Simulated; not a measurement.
**Exact exchange in BiTeBr: computed gaps and pressures at one geometry**

```
Bi Br Te
1.0
     4.31504    0.00000    0.00000
    -2.15752    3.73694    0.00000
     0.00000    0.00000    6.79069
Bi Br Te
1 1 1
Direct
  0.00000 0.00000 0.00611
  0.66667 0.33333 0.73063
  0.33333 0.66667 0.26325
```

All runs: unnamed code, plane waves and PAW, scalar-relativistic (no spin–orbit coupling), 4×4×2 k-mesh, Gaussian smearing of 0.05 eV, no spin polarisation. Semilocal reference PBE: gap 1.27 eV, pressure 0.7 GPa. The hybrids carry no U.

Problem. What gap and pressure does PBE0-type hybrid with an exact-exchange fraction taken as 1/ε∞ give at this geometry?

Solution. Gap 1.74 eV, pressure 0.2 GPa.

Problem. And the other functionals?

Solution. 
| functional | gap | pressure (GPa) | cutoff (eV) | core-seconds |
| --- | --- | --- | --- | --- |
| HSE06-type hybrid with a screening parameter of 0.6 Å⁻¹ | 1.44 eV | 0.0 | 420 | 58 |
| PBE0-type hybrid with an exact-exchange fraction of 0.05 | 1.49 eV | 0.4 | 420 | 55 |
| HSE06-type hybrid with a screening parameter of 0.4 Å⁻¹ | 1.57 eV | -0.2 | 420 | 61 |
| HSE06-type hybrid with an exact-exchange fraction of 0.2 | 1.70 eV | -0.3 | 420 | 60 |
| HSE06-type hybrid with an exact-exchange fraction of 0.15 and a screening parameter of 0.1 Å⁻¹ | 1.74 eV | -0.1 | 420 | 56 |
| PBE0-type hybrid with an exact-exchange fraction taken as 1/ε∞ | 1.74 eV | 0.2 | 420 | 340 |
| HSE06-type hybrid with an exact-exchange fraction of 0.35 and a screening parameter of 0.3 Å⁻¹ | 1.86 eV | -0.8 | 420 | 71 |
| PBE0 | 2.44 eV | -0.6 | 420 | 64 |

In the PBE0 form the gap grows almost linearly with the exact-exchange fraction, by 0.47 eV for each tenth. The dielectric-dependent PBE0 form takes the fraction 0.105 = 1/ε∞, that is ε∞ = 9.5. On shared hosts the hybrid runs at the reference's cutoff took roughly 17 to 100 times the core time of the semilocal one on the same mesh, with some more bands.

Caveats: core times come from shared hosts and scatter; gaps are read on a coarse mesh; stress loosely converged; the structure was taken from the Materials Project database, whose cells are computed, and wasn't matched to a measured crystal.

Hardware for the timed runs behind this: 4 threads of Arm Neoverse V1. The machines were shared with other jobs. The program was a development build.
